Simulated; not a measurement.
CuI (space group P4/nmm)

```
CELL_PARAMETERS angstrom
      4.05520     0.00000     0.00000
      0.00000     4.05520     0.00000
      0.00000     0.00000     6.35021
ATOMIC_POSITIONS crystal
  Cu 0.50000 0.50000 0.00000
  Cu 0.00000 0.00000 0.00000
  I  0.50000 0.00000 0.26655
  I  0.00000 0.50000 0.73345
```

Equation-of-state scan: isotropic scaling of the cell above, V₀ being its volume. The atoms relax within the cell's symmetry.

The numbers are results of r2SCAN+rVV10 (plane waves to 500 eV, PAW, scalar-relativistic), not measurements. k mesh 8×8×5 (Γ-centred), Fermi-Dirac smearing 0.05 eV. Stress and pressure are positive under compression. CuI is run without spin polarisation. CuI was relaxed with its symmetry unable to fall. Spin-orbit coupling is left out, though I is heavy. This structure of CuI comes from the Materials Project and wasn't matched to a measured cell, so whether it has been observed is unchecked; the measured ambient cells at hand have space group No. 156 or 216.

At one point of the scan the stress tensor (GPa) is:

```
  -1.28     0.00     0.00
   0.00    -1.28     0.00
   0.00     0.00    -0.72
```

### Question
Which point is it?
A) V/V₀ = 1.080
B) V/V₀ = 1.100
C) V/V₀ = 1.040
D) V/V₀ = 1.060

### Answer
D, V/V₀ = 1.060

(A scan under strain: stresses follow from slopes of the energy per volume, elastic moduli from its curvatures.)
